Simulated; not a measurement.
Trial structures of AlRhO₃

AlRhO₃ was placed in 6 structures, taken from a database of computed structures, borrowed from other compounds or built from prototypes, and relaxed with PBEsol and then r2SCAN+rVV10, symmetry kept. Energies are static, from a final single point; gaps are the least over its mesh and special points. Computed values for non-magnetic cells; some structures come from databases, others from prototypes and may be hypothetical.

```
                            start   ends in  volume (Å³/atom)  energy, r2SCAN+rVV10 (meV/atom)  gap, r2SCAN+rVV10 (eV)     shaken (PBEsol)
             KNbO3 type (No. 160)       R3m             13.01                              917                   metal       falls 432 meV
            NaNbO3 type (No. 161)       R3c              9.49                                2                    2.12          not tested
           BiSbTe3 type (No. 160)       R3m             10.20                              224                    2.04  returns (10 atoms)
             KZnF3 type (No. 221)     Pm-3m             11.31                             1576                   metal      falls 1004 meV
            NaNbO3 type (No. 148)       R-3              9.55                               61                    1.89          not tested
database cell P6_3/mmc (10 atoms)  P6_3/mmc              9.82                                0                    2.25          not tested
```
Energies count from the lowest cell; the last column tells what a randomly displaced small cell does when relaxed without symmetry, which tests only the distortions that fit it.

The two lowest cells, from database cell P6_3/mmc (10 atoms) and NaNbO3 type (No. 161), differ by 2 meV an atom, too little for a functional to decide. PBEsol's relaxations put the cell from NaNbO3 type (No. 161) lowest instead. Other structures, not tried here, could lie lower.

The cells shaken are PBEsol's, whose volumes can differ from those tabled by ten per cent. The falls are PBEsol's, in meV an atom on the shaken cell's own mesh; a cell that falls isn't a minimum, and its place in the table may change once it distorts.

The cells in order of energy (the first three):
- database cell P6_3/mmc (10 atoms): P6_3/mmc, 9.82 Å³ an atom. Al has 5 O at 1.80–1.92 Å; Rh has 6 O at 2.06 Å; O has 1 Al at 1.92 Å and 3 Rh at 2.06 Å; O has 3 Al at 1.80 Å.
- NaNbO3 type (No. 161): R3c, 9.49 Å³ an atom. Al has 6 O at 1.86–2.00 Å; Rh has 6 O at 2.02–2.06 Å; O has 2 Al at 1.86–2.00 Å and 2 Rh at 2.02–2.06 Å.
- NaNbO3 type (No. 148): R-3, 9.55 Å³ an atom. Al is surrounded by 6 O at 1.86–1.98 Å; Rh is surrounded by 6 O at 2.04–2.05 Å; O is surrounded by 2 Al at 1.86–1.98 Å and 2 Rh at 2.04–2.05 Å.

The lowest symmetric cell:
```yaml
crystal:
  lattice:
    - [3.10956, 0.00000, 0.00000]
    - [-1.55478, 2.69296, 0.00000]
    - [0.00000, 0.00000, 11.72612]
  atoms:
    - { symbol: Al, position: [0.66667, 0.33333, 0.75000] }
    - { symbol: Al, position: [0.33333, 0.66667, 0.25000] }
    - { symbol: Rh, position: [0.00000, 0.00000, 0.50000] }
    - { symbol: Rh, position: [0.00000, 0.00000, 0.00000] }
    - { symbol: O, position: [0.66667, 0.33333, 0.58615] }
    - { symbol: O, position: [0.00000, 0.00000, 0.75000] }
    - { symbol: O, position: [0.66667, 0.33333, 0.91385] }
    - { symbol: O, position: [0.00000, 0.00000, 0.25000] }
    - { symbol: O, position: [0.33333, 0.66667, 0.08615] }
    - { symbol: O, position: [0.33333, 0.66667, 0.41385] }
```

Spin-orbit coupling is left out.

Wall time of the runs with 5 to 10 atoms in the input: r2SCAN+rVV10 single point (6 runs), 6 to 40 s each; r2SCAN+rVV10 relaxation (6 runs), 12 s to 3.4 min each; PBEsol relaxation (9 runs), 6.8 s to 9.9 min each. They ran on 2 to 4 threads of Arm Neoverse V1. Launch command of the longest: `dft run input.yaml --threads 2 --pin off --max-ram 2211MiB --backend cpu --events-out ev --progress --plain --runs-dir out`. This isn't a like-for-like benchmark. The hosts were shared with other jobs. The program was a development build.
